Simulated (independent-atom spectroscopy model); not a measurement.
## SiPb₂S₄: electron backscattering and penetration

Material: SiPb₂S₄, density 5.234 g/cm³ (from a DFT-relaxed cell). Simulated by single-scattering Monte Carlo in a thick homogeneous target (6000 tracks per energy, so values carry statistical noise): Dirac partial-wave elastic cross sections of free atoms and continuous slowing down by the Joy-Luo formula, without straggling or secondary electrons. Tracks are followed down to 3 % of the beam energy or 100 eV, whichever is larger.

Beam tilt 30° from the normal.

```tsv
beam (keV)	backscatter coefficient	mean exit energy / beam energy	depth holding 99 % of tracks (nm)	median deposition depth (nm)	radius holding 90 % of exits (nm)
7	0.45	0.74	360	97	190
25	0.45	0.76	2500	730	1400
30	0.46	0.76	3400	970	1900
```

Run: 1.9 s of CPU time on 1 thread of Intel(R) Xeon(R) Processor @ 2.60GHz (shared host), peak memory 0.87 GiB.
